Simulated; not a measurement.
# Collinear states of ZrCoF6

Method: DFT PBE+U, scalar-relativistic, plane waves, PAW.

```
Zr Co F
1.0
     0.00000    3.99450    3.99450
     3.99450    0.00000    3.99450
     3.99450    3.99450    0.00000
Zr Co F
1 1 6
Direct
  0.50000 0.50000 0.50000
  0.00000 0.00000 0.00000
  0.74800 0.25200 0.25200
  0.25200 0.74800 0.25200
  0.25200 0.74800 0.74800
  0.74800 0.25200 0.74800
  0.25200 0.25200 0.74800
  0.74800 0.74800 0.25200
```

| Quantity | Value |
| --- | --- |
| plane-wave cutoff | 420 eV |
| Γ-centred k-mesh | 8×8×8 |
| occupation rule | Gaussian smearing, 0.05 eV |
| U_eff on Löwdin-orthogonalised atomic d orbitals | Co 4 eV |
| list of starting moments (μB, in atom order) | 0 3 0 0 0 0 0 0 |
| check for lower electronic states after the SCF | on |

All runs keep this geometry, which isn't relaxed for the lowest state (largest force there 0.456 eV/Å, pressure 7.3 GPa; forces reach 1.09 eV/Å in another state) and needn't be a stable compound; relaxing each order would shift the differences by some 10 meV/atom, going by the pressures and a bulk modulus of about 150 GPa. Site moments are spin moments in atom-centred spheres that scale with the neighbour distance. The states are those that the runs reached from these starts; a lower one can exist. No antiferromagnetic start is among these.

Q: Order the starts by the energy of the state that they reach, lowest first.
A. no spin
B. ferromagnetic

A: B (0.00 meV/atom), A (342 meV/atom).

```json
{"start": "no spin", "ends": "non-magnetic", "energy above lowest (meV/atom)": "342", "site moments (μB)": "none over 0.05", "gap on mesh (eV)": "metal", "P (GPa)": "3.5"}
{"start": "ferromagnetic", "ends": "ferromagnetic", "energy above lowest (meV/atom)": "0.00", "site moments (μB)": "Co +2.63", "gap on mesh (eV)": "4.01", "P (GPa)": "7.3"}
```

Cost: 2 runs of about 7 core-minutes in all, on AMD EPYC 7R43 (Zen 3) (shared hosts).